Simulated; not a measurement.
Al3HgN: balancing the decomposition

Method: DFT PBE, scalar-relativistic, plane waves, PAW. All cells share a 420 eV cutoff and Γ-centred k meshes spaced at most about 0.3 Å⁻¹ (about 0.25 or finer for metals, 2π included). No spin polarisation.

Formation energies are uncorrected and refer to the elements' standard structures at the same level (N₂ as a molecule). The references include crystalline Hg.

These are static total energies at zero pressure. Spin–orbit coupling, which can matter for Hg, is left out.

A trial structure of Al3HgN (reached from: CeTiGe3 type (P6_3/mmc); relaxed: space group P6_3/mmc (No. 194), a = 5.541 Å, c = 5.489 Å) has a formation energy of -0.069 eV/atom. At its composition the lowest mixture among the elements and 1 reference phase computed alike (others may be missing) consists of these:

| phase | source | ΔE_f (eV/atom) |
| --- | --- | --- |
| Al (solid) | element | 0.000 |
| Hg (solid) | element | -0.019 |
| AlN (P6_3mc) | Materials Project | -1.368 |

The lowest database cell of Hg (-0.019) lies slightly below the reference, hence the non-zero entry.

Question: Write the balanced decomposition and find its energy per atom, per formula unit and per mole of formula units.

Answer: Balancing Al, Hg and N gives Al3HgN → 2 Al + Hg + AlN. The left side holds 5 atoms, and the products take 2/5 (Al), 1/5 (Hg) and 2/5 (AlN) of them. The mixture therefore lies at 2/5 × (0.000) + 1/5 × (-0.019) + 2/5 × (-1.368) = -0.551 eV/atom. The reaction energy is -0.551 − (-0.069) = -0.482 eV/atom. Times 5 atoms that is -2.410 eV per Al3HgN, and times 96.485 it is -233 kJ per mole of Al3HgN. Decomposition is downhill, so the trial structure is unstable against this mixture.
